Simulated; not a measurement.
AlNi (CsCl type, Pm-3m) at seven volumes, PBEsol (plane waves, PAW), scaled uniformly. One row is withheld.

```
V (Å³/atom)  P (GPa)
-----------  -------
10.667         20.00
11.018         12.23
11.370          5.63
11.722          0.00
12.073             ?
12.425         -8.88
12.777        -12.37
```

Q: Fit the shown pressures and predict the withheld one.

A: P = (3/2)B₀(x^(7/2) − x^(5/2))[1 + (3/4)(B′ − 4)(x − 1)] with x = (V₀/V)^(2/3). Least squares on the six rows gives V₀ = 11.722 Å³/atom, B₀ = 173 GPa, B′ = 4.33. At V = 12.073, x = 0.9805 and P = -4.79 GPa. The run itself gave -4.79 GPa.

The PBEsol relaxation kept the symmetry of its start; of distortions, only those at the zone centre were tested. No spin polarisation was allowed.

Potentials: the earlier of the program's two PAW sets. The files were generated under PBE; for other functionals the program regenerates the frozen cores, and for LDA and PBEsol the local potential too.
